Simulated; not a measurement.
Problem. ScBi (rock salt, Fm-3m) is relaxed with plane-wave PAW PBE. What lattice parameters of the conventional cell result?

Solution. a = 6.032 Å.

The first step of the workflow began from a Materials Project structure, measured or hypothetical; the Crystallography Open Database copy checked does not list it. With Sc and Bi taken as one species the cell has the higher symmetry Pm-3m, so it may be an ordered model of a mixed-site phase. Its standing as an ambient phase is unchecked. Symmetry was held in the PBE relaxation; its stability against distortions is not shown here. The run is not spin-polarised. Spin–orbit coupling is left out wherever it is not named.

Potentials: the later of the program's two PAW sets.
